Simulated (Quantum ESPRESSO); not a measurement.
```yaml
crystal:
  lattice:
    - [6.65497, 0.00000, 0.00000]
    - [0.00000, 6.90553, 0.00000]
    - [0.00000, 0.00000, 4.36577]
  atoms:
    - { symbol: Ca, position: [0.00000, 0.00000, 0.00000] }
    - { symbol: Ca, position: [0.50000, 0.50000, 0.50000] }
    - { symbol: Br, position: [0.27130, 0.33166, 0.00000] }
    - { symbol: Br, position: [0.72870, 0.66834, 0.00000] }
    - { symbol: Br, position: [0.77130, 0.16834, 0.50000] }
    - { symbol: Br, position: [0.22870, 0.83166, 0.50000] }
```
The cell was made here from a computed Materials Project entry: Br3 and its equivalents moved by 0.04 Å along (-0.69, 0.72, 0.00), space group kept. The parent is CaBr2 in Pnnm; whether this form has been observed was not checked. Stability against distortions was not tested.

A lattice sum over point charges, one formal value an element (Ca +2, Br -1), with no Sternheimer factor, costs far less than a self-consistent run. Taken along the main axis of each site's self-consistent tensor, it gives:

```
site                   V along that axis, point charges (a.u.)
---------------------  ---------------------------------------
Ca (atoms 1, 2)                                          0.002
Br (atoms 3, 4, 5, 6)                                   -0.029
```

Problem. How do the values of the PAW reconstruction of the field gradient on a scalar-relativistic PBE ground state (a modified build of Quantum ESPRESSO, JTH datasets) compare?

Solution. 
```tsv
site	Vzz, PAW (a.u.)	PAW over point charges
Ca	-0.067	–
Br	-1.205	41
```
  Cores are frozen. Against all-electron runs on small test molecules, this scheme's |Vzz| missed by −5 % on Br. Ca had no test against all-electron runs.
